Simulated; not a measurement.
# CaGaSnH, settings compared

input.yaml:

```yaml
crystal:
  lattice:
    - [4.40006808, 0.0, 0.0]
    - [-2.20003404, 3.81056612, 0.0]
    - [0.0, 0.0, 4.98474373]
  atoms:
    - { symbol: H, position: [0.6667, 0.3333, 0.964] }
    - { symbol: Sn, position: [0.3333, 0.6667, 0.4465] }
    - { symbol: Ga, position: [0.6667, 0.3333, 0.6164] }
    - { symbol: Ca, position: [0.0, 0.0, 0.0] }
  symmetry: { tolerance: 0.0003 }
kpoints:
  mp_grid: { grid: [5, 5, 4], shift: [0, 0, 0] }
magnetization:
  spin_polarized: false
scf:
  occupations: { method: fermi_dirac }
hamiltonian:
  pseudopotentials: { kind: paw }
  xc: lda
basis:
  ecutwfc: 420
output:
  forces: true
  stress: true
  eigenvalues: true
  write_density: true
  write_potential: true
  elf: true
  volumetric_format: npy
```

Run with:

```bash
dft run input.yaml --threads 1 --pin off --max-ram 2560MiB --backend cpu --events-out ev --progress --plain --runs-dir out
```

Origin of the cell: a database entry, scaled a little.

The smearing width isn't typed, so it takes its default of 0.1 eV.

Output of this run (shortened):

```
Warning: the atoms were moved onto the symmetric positions of the space group found under crystal.symmetry.tolerance 3.0e-4 (fractional; no operation is sought that the atoms, as they stand i […]
Pseudopotentials: kind: paw
Pseudopotential: H, paw, valence charge 1, recommended cutoff 420 eV (normal), H.paw
Pseudopotential: Sn, paw, valence charge 14, recommended cutoff 420 eV (normal), Sn.paw
Pseudopotential: Ga, paw, valence charge 13, recommended cutoff 420 eV (normal), Ga.paw
Pseudopotential: Ca, paw, valence charge 10, recommended cutoff 420 eV (normal), Ca.paw
Functional definition: SPW92
  exchange = slater_x
  correlation = pw_c
Crystal: 4 atoms, lattice volume = 83.578 Å³
Basis set: ecut = 420 eV, 1643 PW (Γ)
Bands: 23, of which v1, the nominal top of the filled ones, is band 19 counted from 1 (18 counted from 0)
Symmetry: 6 space group operations
Space group: P3m1 (ITA 156), of the structure as read, at distance tolerance 1.3e-3 Å
[… 12 lines left out …]
Initial density: superposition of atomic densities (neutral atoms: chi_scale 0, normalization atom), corrected by the library's trained network
Functional: x = slater, c = lda
SCF iter   1: F=—  HF=-11376.428296 eV  Δρ=7.71e-3  dr2=3.66e-2
SCF iter   2: F=—  HF=-11376.420013 eV  Δρ=3.80e-3  dr2=1.13e-2
SCF iter   3: F=—  HF=-11376.416959 eV  Δρ=8.64e-4  dr2=9.21e-4
SCF iter   4: F=—  HF=-11376.416679 eV  Δρ=4.48e-4  dr2=3.26e-4
SCF iter   5: F=—  HF=-11376.416588 eV  Δρ=1.97e-4  dr2=7.38e-5
SCF iter   6: F=—  HF=-11376.416567 eV  Δρ=5.72e-5  dr2=5.16e-6
SCF iter   7: F=—  HF=-11376.416567 eV  Δρ=1.32e-5  dr2=3.25e-7
SCF iter   8: F=-11376.416566 eV  HF=-11376.416566 eV  Δρ=5.46e-6  dr2=4.31e-8
SCF 1 converged in 8 iterations: F = -11376.416566 eV  dr2 = 4.31e-8
SCF converged after 8 iterations
Free energy (F): -11376.416566 eV
Harris-Foulkes:  -11376.416566 eV  (|F-HF|=2.40e-8)
Internal energy: -11376.406103 eV  (E = F + TS)
E sigma→0 (E₀):  -11376.411335 eV
Entropy (-TS):   -0.010463 eV (-2.616 meV/atom)
Fermi energy:    8.246445 eV
--- Per-component energies (eV) ---
  E_band       = -316.777023
  E_kinetic    = 594.430647
  E_local      = -3908.727293  (includes V_loc(G=0)·N_el)
  E_nonlocal   = 465.309685
  E_hartree    = 1853.059157
  E_xc         = -591.633974
  E_vxc        = -338.523399  (∫ρ·V_xc dr)
  E_paw        = -6724.168986  (= ΣΔE_a)
  E_vpaw       = -835.378415  (= ΣTr[D̂ρ^β])
  E_aug_tail   = -0.001259  (compensation charges beyond the density's cutoff)
  E_ewald      = -3067.110625
  E_core_change = 2.436544  (= ΣΔE_core)
  E_smearing   = -0.010463  (= −TS)
  Σ components = -11376.416566   (vs F -11376.416566, Δ=0.00e0)
--- Forces (eV/Å), atoms counted from 1 ---
  atom   1  H     -0.000000     0.000000    -0.085801
  atom   2  Sn    -0.000000     0.000000     0.109192
  atom   3  Ga     0.000000    -0.000000     0.036801
  atom   4  Ca     0.000000    -0.000000    -0.060242
  max |Σ_I F_I| component: 5.00e-5 eV/Å
--- Stress (GPa, compression-positive) ---
       -4.737644      -0.000000      -0.000000
       -0.000000      -4.737644      -0.000000
       -0.000000      -0.000000      -4.286420
  P = ⅓ Tr σ = -4.5872 GPa (-45.872 kbar)
```

The same input was run again with these changes:

1. `scf.eigensolver.kind` default → davidson; `scf.occupations.method` fermi_dirac → gaussian; `scf.occupations.width` default → 0.15
2. `scf.mixing.preconditioner` default → kerker_dos; `hamiltonian.pseudopotentials` { kind: paw } → { kind: paw, source: jth }
3. `basis.xc_grid` default → 4
4. `output.eigenvalues` misspelt as Eigenvalues; `scf.max_iter` default → 50

| run | end | SCF iterations | P (GPa) | max force component (eV/Å) | moment (μB) | ΔE(σ→0) (meV/atom) |
| --- | --- | --- | --- | --- | --- | --- |
| base | converged | 8 | -4.59 | 0.109 | – | 0 |
| 1 | converged | 8 | -4.60 | 0.119 | – | -0.05 |
| 2 | input refused | 0 | – | – | – | – |
| 3 | converged | 8 | -4.59 | 0.109 | – | 0.00 |
| 4 | input refused | 0 | – | – | – | – |

Energies are compared only where functional, datasets, charge and starting cell are the same.

Caveats of the base run: the k mesh is coarse if the cell is a metal.

The base run ran for 2.6 s of wall time on 1 CPU thread(s) of a shared host, from the program's own first density.
